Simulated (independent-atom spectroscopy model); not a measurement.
Ion backscattering of In₂Co₂O₇

Material: In₂Co₂O₇, density 6.644 g/cm³ (from a DFT-relaxed cell). Calculated for a thin film: kinematic factor at the mean atomic weight, Rutherford cross section in the laboratory frame with L'Ecuyer screening, area = atoms × cross section. Energy loss, isotope splitting and nuclear resonances are left out, resolution is ideal, and atoms about as light as the ion give no peak.

Input settings:

```yaml
task: "rbs"
elements: ["In", "Co", "O"]
counts: [2, 2, 7]
density: 6.644   # g/cm^3
ion: "He"
ion_energy: 2.0   # MeV
scattering_angle: 160   # deg
```

Conditions: 2 MeV ⁴He ions, scattering angle 160°.

| energy (keV) | assignment | relative intensity | kinematic factor | cross section (b/sr) |
| --- | --- | --- | --- | --- |
| 742 | O | 8.3 | 0.3708 | 0.0780 |
| 1536 | Co | 30.3 | 0.7681 | 0.991 |
| 1747 | In | 100.0 | 0.8735 | 3.27 |
